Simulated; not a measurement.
Relaxed MgSe (rock salt):

```
CELL_PARAMETERS angstrom
      0.00000     5.47223     5.47223
      2.73611     0.00000     2.73611
      2.73611     2.73611     0.00000
ATOMIC_POSITIONS crystal
  Se 0.00000 0.00000 0.00000
  Se 0.50000 0.00000 0.00000
  Mg 0.25000 0.50000 0.50000
  Mg 0.75000 0.50000 0.50000
```

The atoms are displaced by Q × the pattern below (from a DFPT mode at L = (0.5, 0.0, 0.0), largest move 1; Q in Å), at fixed cell. (q is in reciprocal vectors of the primitive cell; the cell shown is doubled to hold the pattern.)

```json
[
 {"atom": "Se1", "x": "-0.577", "y": "0.577", "z": "0.577"},
 {"atom": "Se2", "x": "0.577", "y": "-0.577", "z": "-0.577"}
]
```

Atoms not listed stay in place.

Method: r2SCAN (plane waves to 500 eV, PAW, scalar-relativistic). k mesh 5×10×10 (Γ-centred), Fermi-Dirac smearing 0.05 eV. The energy includes the smearing's −TS. Stress and pressure are positive under compression. MgSe was relaxed with its symmetry unable to fall. The zero of ΔE is the undisplaced structure.

```
Q (Å)   ΔE (meV/cell)  P (GPa)  −dE/dQ from forces (eV/Å)
------  -------------  -------  -------------------------
-0.280            732     2.64                      5.269
-0.233            507     1.83                      4.370
-0.187            324     1.16                      3.482
-0.140            182     0.65                      2.603
-0.093             81     0.29                      1.731
-0.047             20     0.07                      0.864
0.000               0     0.00                      0.000
0.047              20     0.07                     -0.864
0.093              81     0.29                     -1.731
0.140             182     0.65                     -2.603
0.187             324     1.16                     -3.482
0.233             507     1.83                     -4.370
0.280             732     2.64                     -5.269
```

Read from the data:

| Quantity | Result |
|---|---|
| Energy at Q = 0.280 Å | 732 meV/cell |
| Space group of the distorted cell | R-3m (No. 166), lowered from Fm-3m |
| Symmetry of the curve | even: the same for both signs |
| Shape of the curve | a single well with its minimum at or next to zero displacement |
| Harmonic wavenumber from the curvature (finite differences) | 179 cm⁻¹ |
| Wavenumber by perturbation theory (DFPT, on another k mesh) | 179 cm⁻¹ |

The 13 points together took very roughly 110 core-seconds.

(A displaced cell: forces are minus the slopes of the energy, force constants its curvatures, and phonons follow from these.)
